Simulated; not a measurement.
Data sheet: KYTe2 (DFT)

KYTe₂:
```
KYTe2
1.0
    2.24627     1.29688     8.17051
   -2.24627     1.29688     8.17051
    0.00000    -2.59377     8.17051
K Y Te
1 1 2
Direct
  0.50000   0.50000   0.50000
  0.00000   0.00000   0.00000
  0.26338   0.26338   0.26338
  0.73662   0.73662   0.73662
```

Space group R-3m (No. 166); conventional cell a = 4.4925 Å, b = 4.4925 Å, c = 24.5115 Å, α = 90.00°, β = 90.00°, γ = 120.00°.

Method: r²SCAN (plane waves, PAW). The cell and atoms are relaxed at this level. Other levels are named where they apply.

### Cell and energy

| Item | Result |
|---|---|
| Volume per atom | 35.70 Å³ |
| Density | 4.46 g/cm³ |
| Formation energy from the elements (no fitted shifts) | -1.68 eV/atom |

### Electronic structure

| Item | Result |
|---|---|
| Band gap | 1.68 eV (indirect) |
| Valence-band maximum | at Γ |
| Conduction-band minimum | at F (3 equivalent valleys) |
| Smallest direct gap on the standard path | 2.56 eV |
| Electron effective mass | 0.27, 0.53, 2.2 mₑ (principal values) |
| Electron effective mass with spin–orbit coupling | 0.27, 0.53, 2.2 mₑ (principal values) |
| Hole effective mass, band 1 of 2 at the edge | 0.57 along x, 1.8 along z (mₑ) |
| Hole effective mass, band 2 of 2 at the edge | 0.17 along x, 1.8 along z (mₑ) |
| Hole effective mass with spin–orbit coupling | 0.23, 0.23, 1.7 mₑ (principal values) |
| HSE06 gap on the r²SCAN cell | 2.03 eV |
| Gap with spin–orbit coupling | 1.40 eV |

### Mechanics

| Property | Result |
|---|---|
| Bulk modulus (Birch–Murnaghan fit) | 30.2 GPa |
| Pressure derivative B′ | 4.6 |

### Charges

| Quantity | Result |
|---|---|
| Bader charges | K +0.80, Y +1.90, Te -1.35 e |

The first step of the workflow began from a Materials Project structure, measured or hypothetical; the Crystallography Open Database copy checked does not list it. Its standing as an ambient phase is unchecked. Symmetry was held in the r²SCAN relaxation; whether a distortion lowers the energy is not shown. The run is not spin-polarised. The references are the lowest solids computed at this level, not always the standard phases. Spin–orbit coupling is left out wherever it is not named.

Potentials: the later of the program's two PAW sets.
